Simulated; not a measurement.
FeBiO3:
```
CELL_PARAMETERS angstrom
      3.86521     0.00000     0.00000
      0.00000     3.86521     0.00000
      0.00000     0.00000     3.86521
ATOMIC_POSITIONS crystal
  Fe 0.50000 0.50000 0.50000
  O  0.50000 0.50000 0.00000
  O  0.00000 0.50000 0.50000
  O  0.50000 0.00000 0.50000
  Bi 0.00000 0.00000 0.00000
```
Starting moments (μB, in the order of the atoms Fe O O O Bi): 2.8 0.1 0.1 0.1 0.0.

Relaxed with PBE. Special points in fractions of this cell's reciprocal vectors: Γ (0.000, 0.000, 0.000); X (0.000, 0.500, 0.000); M (0.500, 0.500, 0.000); R (0.500, 0.500, 0.500).

**Question.** List the band energies nearest the Fermi level at these points for PBE in a plane-wave PAW code.

**Answer.** In eV from the Fermi level; about four levels below and three above (degenerate sets whole), none deeper than 8.9 eV; points with the same levels are listed once.

| k | below | above |
|---|---|---|
| Γ ↑ | -3.09 -3.09 -3.09 -2.32 -2.32 | 4.03 4.03 4.03 |
| X ↑ | -2.32 -1.96 -1.96 -0.70 | 0.11 2.74 2.74 |
| M ↑ | -1.74 -1.74 -1.37 -1.35 | 1.16 1.98 2.09 2.09 |
| R ↑ | -2.29 -2.29 -2.29 -2.27 -2.27 -2.27 | 1.99 1.99 3.67 3.67 3.67 |
| Γ ↓ | -2.98 -2.98 -2.98 -0.81 -0.81 -0.81 | 0.58 0.58 4.09 4.09 4.09 |
| X ↓ | -2.80 -2.80 -2.45 -0.80 -0.54 | 0.49 0.49 0.58 |
| M ↓ | -4.52 -4.52 -4.29 -2.03 | 0.54 0.54 0.95 |
| R ↓ | -5.87 -5.87 -2.07 -2.07 -2.07 | 0.43 0.43 0.43 |

Space group Pm-3m (cubic perovskite). The workflow started from an entry of the Crystallography Open Database (COD); the relaxed space group is not among those it files for this formula. It is not the phase usual at ambient conditions (space group No. 161). The PBE relaxation kept the symmetry of its start; its stability against distortions is not shown here. The final state is ferromagnetic, chosen from 4 collinear starts compared on coarse meshes (ties went to the first, and starts can fall back to one state), not a proven ground state. No Hubbard U is applied. The compound may be a true metal, but semilocal functionals without U, or a wrong spin order, can also close a gap. Scalar-relativistic: spin–orbit coupling is off unless named, which matters more the heavier the elements.

Potentials: the later of the program's two PAW sets.
